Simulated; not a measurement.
GaMo3N (anti-perovskite, space group No. 221), PBEsol in a plane-wave PAW code, all energies at zero smearing, with the estimated change up to a 700 eV cutoff added, with one set of potentials and settings (totals compare only within such a set). Cell of 5 atoms (1 Ga, 3 Mo, 1 N): -18815.379 eV.

```csv
element,reference phase,E (eV/atom)
Ga,"Cmce, 4 atoms in the cell",-3743.2031
Mo,"Im-3m, 1 atoms in the cell",-4897.4695
N,"P2_13, 8 atoms in the cell",-378.4882
```

Formation energy per atom, worked out: (-18815.379 − 1×(-3743.2031) − 3×(-4897.4695) − 1×(-378.4882))/5 = -0.256 eV/atom (-25 kJ per mol of atoms), at 0 K, without zero-point energy or fitted corrections.

Space group Pm-3m (anti-perovskite). The start of the workflow was typed in or built on a structure type; neither database checked (COD, Materials Project) lists it. Whether it is the stable phase at ambient conditions was not checked. Symmetry was held in the PBEsol relaxation; phonons show weakly imaginary modes. The workflow began spin-polarised and lost its moments. The references are the lowest solids computed at this level, not always the standard phases (solids in place of the gases).

Potentials: the later of the program's two PAW sets.
